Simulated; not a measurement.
La₂SeO₂ in space group P-3m1 (No. 164; La on 2d, O on 2d, Se on 1a), PBE in a plane-wave PAW code, all energies at zero smearing, with the estimated change up to a 700 eV cutoff added, with one set of potentials and settings (totals compare only within such a set). Cell of 5 atoms (2 La, 2 O, 1 Se): -19114.691 eV.

```tsv
element	reference phase	E (eV/atom)
La	P6_3/mmc, 4 atoms in the cell	-6250.0953
O	C2/m, 4 atoms in the cell, spin-polarised	-565.0000
Se	P3_121, 3 atoms in the cell	-5469.0798
```

Formation energy per atom, worked out: (-19114.691 − 2×(-6250.0953) − 2×(-565.0000) − 1×(-5469.0798))/5 = -3.084 eV/atom (-298 kJ per mol of atoms), at 0 K, without zero-point energy or fitted corrections.

The workflow started from an entry of the Crystallography Open Database (COD). Its standing as an ambient phase is unchecked. The cell was relaxed with PBE under the symmetry of its start; its stability against distortions is not shown here. The references are the lowest solids computed at this level, not always the standard phases (solids in place of the gases). Scalar-relativistic: spin–orbit coupling is off unless named, which matters more the heavier the elements.

Potentials: the later of the program's two PAW sets.
